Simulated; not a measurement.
GePd (CsCl type, space group No. 221) at seven volumes, PBEsol in a plane-wave PAW code, scaled uniformly. One row is withheld.

| V (Å³/atom) | P (GPa) |
|---|---|
| 13.795 | 17.77 |
| 14.250 | ? |
| 14.705 | 4.78 |
| 15.159 | 0.00 |
| 15.614 | -3.73 |
| 16.069 | -6.87 |
| 16.524 | -9.49 |

**Question.** Fit the shown pressures and predict the withheld one.

**Answer.** Third-order Birch–Murnaghan: P = (3/2)B₀(x^(7/2) − x^(5/2))[1 + (3/4)(B′ − 4)(x − 1)] with x = (V₀/V)^(2/3). Least squares on the six rows gives V₀ = 15.166 Å³/atom, B₀ = 141.9 GPa, B′ = 5.90. At V = 14.250, x = 1.0424 and P = 10.62 GPa. The run itself gave 10.72 GPa.

Space group Pm-3m (CsCl type). A made-up cell: these elements were put on the sites of a structure type; neither database checked (COD, Materials Project) lists it. COD files the formula under space group No. 62. Its standing as an ambient phase is unchecked. The PBEsol relaxation kept the symmetry of its start; whether a distortion lowers the energy is not shown. No spin polarisation was allowed.

Potentials: the earlier of the program's two PAW sets. The files were generated under PBE; for other functionals the program regenerates the frozen cores, and for LDA and PBEsol the local potential too.
